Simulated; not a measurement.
Data:

SiSe$_{2}$ (SiS2 type, space group Ibam)

```xyz
6
Lattice="-3.1495 4.6534 2.9280 3.1495 -4.6534 2.9280 3.1495 4.6534 -2.9280" Properties=species:S:1:pos:R:3 pbc="T T T"
Se     1.8565     3.4603     2.9280
Se     1.2930    -1.1931     2.9280
Se     1.8565     5.8465     0.0000
Se     1.2930     1.1931     0.0000
Si     0.0000     0.0000     4.3919
Si     0.0000     0.0000     1.4640
```

In each cell atom 6 (Si, nearest neighbour Se at 2.289 Å; its periodic images, 5.9 Å or more away, move with it) moves by s·(0.577, 0.577, 0.577) (along Cartesian [111]), the rest being held.

Calculation: PBEsol (plane waves to 420 eV, PAW, scalar-relativistic). k mesh 6×6×6 (Γ-centred), Fermi-Dirac smearing 0.05 eV. Energies are smeared free energies. SiSe2 was relaxed with its symmetry unable to fall. The PAW data are the program's earlier set. The zero of ΔE is the undisplaced structure.

The scan covers s from -0.460 to 0.460 Å in 11 points.

Problem. Is the energy the same for displacements of ±0.460 Å, and if not, which side lies higher?

Solution. Not even: the negative side lies higher at ±0.460 Å. With its periodic images moving along, the atom's site symmetry in this cell is 222.

Problem. What force acts on the atom along the line at s = -0.460 Å?

Solution. 15.4 eV/Å.

Problem. What is the energy change at s = 0.460 Å?

Solution. 929 meV/cell.

Problem. What is the force constant k = d²E/ds² of this move at s = 0?

Solution. 14.5 eV/Å².

(For displaced atoms, the force is minus the slope of the energy, and its curvature is a force constant, which sets phonon frequencies.)
